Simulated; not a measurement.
Input:

Input:
```yaml
crystal:
  lattice:
    - [0.0, 3.1300318967, 3.1300318967]
    - [3.1300318967, 0.0, 3.1300318967]
    - [3.1300318967, 3.1300318967, 0.0]
  atoms:
    - { symbol: Si, position: [0.0, 0.0, 0.0] }
    - { symbol: Mg, position: [0.25, 0.25, 0.25] }
    - { symbol: Mg, position: [0.75, 0.75, 0.75] }
kpoints:
  mp_grid: { grid: [8, 8, 8] }
  band_path:
    path:
      - [[0.0, 0.0, 0.0], [0.5, 0.0, 0.5], [0.625, 0.25, 0.625]]  # Γ-X-U
      - [[0.375, 0.375, 0.75], [0.0, 0.0, 0.0], [0.5, 0.5, 0.5], [0.5, 0.25, 0.75], [0.5, 0.0, 0.5]]  # K-Γ-L-W-X
      - [VBM, CBM]
    npoints: 18
basis: { xc_grid: 2 }
hamiltonian:
  xc: lda
  pseudopotentials: { kind: paw }
scf:
  n_extra_bands: 8
  convergence: { dr2_threshold: 0.0000000001 }
  occupations: { method: fixed }
checkpoint: { write: static.run }
output:
  forces: true
  stress: true
  eigenvalues: true
  cutoff_correction: 700 eV
  dos:
    e_range: [-15.0, 12.0]
    de: 0.05
    nscf_kmesh: { grid: [12, 12, 12] }
    projected: { site_lists: { cell: [Mg, Si] } }
```

Output (shortened):

```
Pseudopotential: Si, paw, valence charge 4
Pseudopotential: Mg, paw, valence charge 10
Functional definition: SPW92
Crystal: 3 atoms, lattice volume = 61.330 Å³
Basis set: ecut = 420 eV, 1243 PW (Γ), exchange–correlation on 60×60×60 points (8 copies of the dense FFT grid, shifted against one another)
Bands: 20, of which v1, the nominal top of the filled ones, is band 12 counted from 1 (11 counted from 0)
Symmetry: 48 space group operations
Space group: Fm-3m (ITA 225), of the structure as read, at distance tolerance 3.9e-5 Å
k-points: 29 of 512
SCF iter   1: F=—  HF=-4412.387328 eV  |F-HF|=—  |Δ(HF+E_count)|=         —  Δρ=7.41e-3  dr2=4.15e-2  ethr=1.77e-3  ⟨swp⟩=5.0  Hψ=2471  notcnv=0  defer=159
preconditioner: auto → none
SCF iter   2: F=—  HF=-4412.369650 eV  |F-HF|=—  |Δ(HF+E_count)|=   1.77e-2  Δρ=2.74e-3  dr2=2.68e-3  ethr=1.73e-4  ⟨swp⟩=2.0  Hψ=895  notcnv=0  defer=165
SCF iter   3: F=—  HF=-4412.368608 eV  |F-HF|=—  |Δ(HF+E_count)|=   1.04e-3  Δρ=7.11e-4  dr2=3.00e-4  ethr=1.12e-5  ⟨swp⟩=2.0  Hψ=914  notcnv=0  defer=167
SCF iter   4: F=—  HF=-4412.368560 eV  |F-HF|=—  |Δ(HF+E_count)|=   4.83e-5  Δρ=1.26e-4  dr2=7.60e-6  ethr=1.25e-6  ⟨swp⟩=1.0  Hψ=505  notcnv=0  defer=159
SCF iter   5: F=—  HF=-4412.368562 eV  |F-HF|=—  |Δ(HF+E_count)|=   1.92e-6  Δρ=1.88e-5  dr2=3.16e-7  ethr=3.17e-8  ⟨swp⟩=2.3  Hψ=667  notcnv=0  defer=75
SCF iter   6: F=—  HF=-4412.368562 eV  |F-HF|=—  |Δ(HF+E_count)|=   3.57e-7  Δρ=6.62e-6  dr2=5.67e-8  ethr=1.32e-9  ⟨swp⟩=2.3  Hψ=680  notcnv=0  defer=75
SCF iter   7: F=—  HF=-4412.368562 eV  |F-HF|=—  |Δ(HF+E_count)|=   1.95e-8  Δρ=1.54e-6  dr2=2.86e-9  ethr=2.36e-10  ⟨swp⟩=2.0  Hψ=604  notcnv=0  defer=75
SCF iter   8: F=-4412.368562 eV  HF=-4412.368562 eV  |F-HF|=2.27e-11  |Δ(HF+E_count)|=  9.15e-10  Δρ=1.63e-7  dr2=2.79e-11  ethr=1.00e-12  ⟨swp⟩=8.7  Hψ=3305  notcnv=0
SCF 1 converged in 8 iterations: F = -4412.368562 eV  dr2 = 2.79e-11
NSCF: frozen V_eff on 16 k-points
NSCF: frozen V_eff on 16 k-points
NSCF: frozen V_eff on 16 k-points
NSCF: frozen V_eff on 9 k-points
NSCF: frozen V_eff on 5 k-points
NSCF: frozen V_eff on 11 k-points
NSCF: frozen V_eff on 9 k-points
NSCF: frozen V_eff on 5 k-points
NSCF: frozen V_eff on 11 k-points
NSCF: frozen V_eff on 6 k-points
NSCF: frozen V_eff on 4 k-points
NSCF: frozen V_eff on 2 k-points
NSCF: frozen V_eff on 6 k-points
NSCF: frozen V_eff on 4 k-points
NSCF: frozen V_eff on 2 k-points
NSCF: frozen V_eff on 5 k-points
NSCF: frozen V_eff on 2 k-points
NSCF: frozen V_eff on 5 k-points
NSCF: frozen V_eff on 2 k-points
NSCF: frozen V_eff on 6 k-points
NSCF: frozen V_eff on 4 k-points
NSCF: frozen V_eff on 2 k-points
NSCF: frozen V_eff on 5 k-points
NSCF: frozen V_eff on 2 k-points
NSCF: frozen V_eff on 5 k-points
NSCF: frozen V_eff on 2 k-points
NSCF: frozen V_eff on 4 k-points
NSCF: frozen V_eff on 3 k-points
NSCF: frozen V_eff on 5 k-points
NSCF: frozen V_eff on 129 k-points
NSCF: frozen V_eff on 72 k-points
SCF converged after 8 iterations
Free energy (F): -4412.368562 eV
Harris-Foulkes:  -4412.368562 eV  (|F-HF|=2.27e-11)
Internal energy: -4412.368562 eV  (E = F + TS)
E sigma→0 (E₀):  -4412.368562 eV
Estimated correction to a cutoff of 700 eV: -0.001063 eV
Fermi energy:    6.087786 eV
--- Per-component energies (eV) ---
  E_band       = -696.291884
  E_kinetic    = 192.670774
  E_local      = -3367.295438  (includes V_loc(G=0)·N_el)
  E_nonlocal   = 219.988063
  E_hartree    = 1220.148082
  E_xc         = -112.540162
  E_vxc        = -122.182721  (∫ρ·V_xc dr)
  E_paw        = -1028.490663  (= ΣΔE_a)
  E_vpaw       = -59.768616  (= ΣTr[D̂ρ^β])
  E_aug_tail   = 0.000014  (compensation charges beyond the density's cutoff)
  E_ewald      = -1537.234521
  E_core_change = 0.385289  (= ΣΔE_core)
  E_smearing   =  0.000000  (= −TS)
  E_closure    = 0.000000  (closes the sum)
  Σ components = -4412.368562   (vs F -4412.368562, Δ=0.00e0)
  [band-id]    e_kinetic+e_local+e_nonlocal+2·e_hartree+e_vxc+e_vpaw+e_augmentation_tail = -696.291761   (vs E_band -696.291884, Δ=1.24e-4)
--- Forces (eV/Å), atoms counted from 1 ---
  atom   1  Si     0.00000000     0.00000000     0.00000000
  atom   2  Mg     0.00000000     0.00000000     0.00000000
  atom   3  Mg     0.00000000     0.00000000     0.00000000
  max |Σ_I F_I| component: 2.22e-16 eV/Å
--- Stress (GPa, compression-positive) ---
       -0.000906       0.000000       0.000000
        0.000000      -0.000906       0.000000
        0.000000       0.000000      -0.000906
  P = ⅓ Tr σ = -0.0009 GPa (-0.009 kbar)
--- Band table (eV; the first three rows and the last of 29) ---
  k-point 0: bands = ["-69.0945", "-69.0904", "-36.5285", "-36.5285", "-36.5285", "-36.5109", "-36.5109", "-36.5109", "-3.2267", "6.0878", "6.0878", "6.0878", "8.0761", "8.6558", "8.6558", "8.6558", "11.7779", "11.7779", "12.7142", "13.4683"]
  k-point 1: bands = ["-69.0944", "-69.0906", "-36.5279", "-36.5279", "-36.5279", "-36.5117", "-36.5116", "-36.5116", "-3.0798", "4.9114", "5.9275", "5.9275", "8.1862", "8.9380", "8.9380", "9.4647", "11.1676", "11.1676", "12.9332", "13.5856"]
  k-point 2: bands = ["-69.0939", "-69.0910", "-36.5262", "-36.5260", "-36.5260", "-36.5138", "-36.5136", "-36.5136", "-2.6608", "3.2226", "5.6437", "5.6437", "7.7902", "9.1102", "9.1102", "11.0230", "11.1630", "11.1630", "12.3749", "15.5061"]
  k-point 28: bands = ["-69.0924", "-69.0924", "-36.5322", "-36.5319", "-36.5200", "-36.5200", "-36.5083", "-36.5081", "-1.0694", "2.3729", "2.3729", "3.3240", "8.7483", "9.6947", "9.6947", "10.0380", "14.6717", "14.6910", "14.6910", "16.7714"]
```

Cost: very roughly 14 core-seconds on shared cores.

The LDA relaxation kept the symmetry of its start; phonons on a q-mesh show no instability.

Potentials: the later of the program's two PAW sets.

The program is a plane-wave DFT code.
